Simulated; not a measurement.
## NiAs-type RaS

Method: PBE, scalar-relativistic; no spin polarisation; PAW, 600 eV, 8×8×4 k-mesh, Gaussian smearing of 0.05 eV. The datasets are the program's generated set soft_2.

```
Ra S
1.0
     4.57018    0.00000    0.00000
    -2.28509    3.95789    0.00000
     0.00000    0.00000    8.05082
Ra S
2 2
Direct
  0.00000 0.00000 0.00000
  0.00000 0.00000 0.50000
  0.33333 0.66667 0.25000
  0.66667 0.33333 0.75000
```

This is a trial structure: the heavier alkaline earths' oxides and chalcogenides take the rock-salt structure.

Cell and atoms are those of this level's equilibrium.

Path: Γ–M–K–Γ–A–L–H–A | L–M | H–K, with Γ = (0.000, 0.000, 0.000), M = (0.500, 0.000, 0.000), K = (0.333, 0.333, 0.000), A = (0.000, 0.000, 0.500), L = (0.500, 0.000, 0.500), H = (0.333, 0.333, 0.500) in reciprocal vectors of the calculation's cell.

Task: Is it a metal or an insulator, and if it has a gap, where are the band edges on this path?

Result: An insulator with a gap of 2.45 eV on the path, the valence band topping at K and the conduction band bottoming at Γ; the smallest direct gap is 2.58 eV.

Bands as a text map, energy in eV from the Fermi level (dashes), each leg drawn with the same width:
```
  2.79 |  * * ***    * *            **         *    *  ***    *****        
  2.57 |               *****      *   **      *      **     **             
  2.36 |   *        *   *  *     * *    ******            **               
  2.14 |  *              *      * *                        *               
  1.93 | *         *      * *  * *                          *              
  1.71 |*  **     *        * **                              **            
  1.50 |  *  *   *             **                              *           
  1.29 |**    ***           ***                                 ***        
  1.07 |                                                                   
  0.86 |                                                                   
  0.64 |                                                                   
  0.43 |                                                                   
  0.21 |                                                                   
  0.00 |-------------------------------------------------------------------
 -0.21 |                                                                   
 -0.43 |                                                                   
 -0.64 |                                                                   
 -0.86 |                                                                   
 -1.07 |                                                                   
 -1.29 |***  ****  *****    ****                                ***    ****
 -1.50 |** ** *****     * *********   **            ****     ******  **    
 -1.71 |  *****   ***    ***    *  *****************   *********** ****    
 -1.93 |  ***      * *******    ***       ***    **   *   ****     *   ****
 -2.14 |**********  ** *** *****  *          ****  * *        ***** **     
 -2.36 |    **   ******   *        *      *******  **     ******     ******
 -2.57 |   ** ***         *        *******       **  ***** **   *****  *** 
 -2.79 |     *      ****** *      *                          *            *
 -3.00 |  *   * ****        *   **                            ***          
        Γ      M      K      Γ      A      L      H      AL       MH      K
```

Formal charges Ra²⁺, S²⁻ balance and leave closed shells on every ion, so a band insulator is expected, and the gap is 2.45 eV.

Kohn–Sham gaps of semilocal functionals lie under measured ones, often by a third or more. For elements this heavy, spin–orbit coupling would shift levels and gaps; it isn't included here.

Time and hardware: the PBE single point behind this (4 atoms in its input) needed 66 s on 2 threads (processor not recorded). The program was a development build.
